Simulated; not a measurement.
BeNi (CsCl type, space group No. 221) at seven volumes, DFT-r²SCAN with PAW potentials, scaled uniformly. One row is withheld.

| V (Å³/atom) | P (GPa) |
|---|---|
| 7.889 | 22.66 |
| 8.149 | 13.90 |
| 8.409 | 6.42 |
| 8.669 | 0.02 |
| 8.929 | ? |
| 9.189 | -10.14 |
| 9.449 | -14.16 |

Question: Fit the shown pressures and predict the withheld one.

Answer: P = (3/2)B₀(x^(7/2) − x^(5/2))[1 + (3/4)(B′ − 4)(x − 1)] with x = (V₀/V)^(2/3). Least squares on the six rows gives V₀ = 8.670 Å³/atom, B₀ = 197 GPa, B′ = 4.18. At V = 8.929, x = 0.9806 and P = -5.45 GPa. The run itself gave -5.45 GPa.

Space group Pm-3m (CsCl type). The workflow started from a Materials Project entry (that database holds measured and hypothetical structures alike); the Crystallography Open Database copy checked does not list it. Whether it is the stable phase at ambient conditions was not checked. The cell was relaxed with r²SCAN under the symmetry of its start; of distortions, only those at the zone centre were tested. The run is not spin-polarised.

Potentials: the later of the program's two PAW sets.
